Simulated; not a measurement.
# How settings move the G0W0 gap of TlI (Pm-3m)

TlI (started from an entry of an open crystallographic database), relaxed with r2SCAN+rVV10; one-shot G0W0 without spin-orbit coupling. The values are computed, spin-unpolarised, and not measurements.

```cif
data_structure
_symmetry_space_group_name_H-M 'Pm-3m'
_symmetry_Int_Tables_number 221
_cell_length_a 4.1864
_cell_length_b 4.1864
_cell_length_c 4.1864
_cell_angle_alpha 90.000
_cell_angle_beta 90.000
_cell_angle_gamma 90.000
_cell_volume 73.37
loop_
_atom_site_label
_atom_site_type_symbol
_atom_site_symmetry_multiplicity
_atom_site_Wyckoff_symbol
_atom_site_fract_x
_atom_site_fract_y
_atom_site_fract_z
_atom_site_occupancy
Tl1 Tl 1 a 0.00000 0.00000 0.00000 1
I1 I 1 b 0.50000 0.50000 0.50000 1
```

Gaps are read over the mesh points alone. G0W0 here is at a finite number of bands, screening cutoff and k mesh, not at the basis limit.

| start | potentials | frequency model | mesh | empty bands | screening cutoff (eV) | Kohn-Sham gap (eV) | G0W0 gap (eV) |
| --- | --- | --- | --- | --- | --- | --- | --- |
| PBE | PAW | contour deformation | 4×4×4 | 166 | 100 | 1.65 | 2.38 |
| PBE | PAW | contour deformation | 4×4×4 | 402 | 180 | 1.65 | 2.55 |
| PBE | PAW | contour deformation | 4×4×4 | 780 | 260 | 1.65 | 2.60 |
| HSE06 | PAW | contour deformation | 4×4×4 | 402 | 180 | 2.21 | 2.87 |
| r2SCAN | PAW | contour deformation | 4×4×4 | 402 | 180 | 1.97 | 2.80 |
| PBE0 | PAW | contour deformation | 4×4×4 | 402 | 180 | 2.84 | 3.06 |
| PBE | PAW | Godby-Needs pole | 4×4×4 | 402 | 180 | 1.65 | 2.51 |
| PBE | PAW | contour deformation | 6×6×6 | 119 | 80 | 1.59 | 2.29 |
| PBE | norm-conserving | contour deformation | 4×4×4 | 402 | 180 | 1.65 | 2.38 |

Over the mesh points the PBE gap of 1.65 eV becomes a quasiparticle gap of 2.60 eV (X to R), a change of +0.95 eV. Renormalisation factors Z lie between 0.69 and 0.80.

Raising bands and cutoff together moves the gap by +0.17 eV (100 to 180 eV), then +0.05 eV (180 to 260 eV); the last step is still large, so the basis limit isn't reached. Starting from HSE06 (2.21 eV against PBE's 1.65 eV) gives 2.87 eV, +0.32 eV from G0W0@PBE at the same screening cutoff. Starting from r2SCAN (1.97 eV against PBE's 1.65 eV) gives 2.80 eV, +0.25 eV from G0W0@PBE at the same screening cutoff. Starting from PBE0 (2.84 eV against PBE's 1.65 eV) gives 3.06 eV, +0.51 eV from G0W0@PBE at the same screening cutoff. The Godby-Needs plasmon pole differs from contour deformation by -0.04 eV. Norm-conserving potentials (wave cutoff 952 eV against 420 eV) shift the quasiparticle gap by -0.17 eV and the PBE gap by 0.00 eV. r2SCAN runs take a wave cutoff of 500 eV.

The program warns that the k mesh is coarse for exact exchange in some of these runs, so their gaps aren't converged.

With a shallow d shell on the cation, G0W0 converges slowly in bands and cutoff, so these values are in doubt.

Timing: 9 timed runs behind this (inputs of 2 atoms) took 6.2 to 24 s of wall time each (median 12 s), on one NVIDIA H100 GPU, with 2 threads of AMD EPYC 7R13 (Zen 3). The hosts were shared, and the program was a development build.
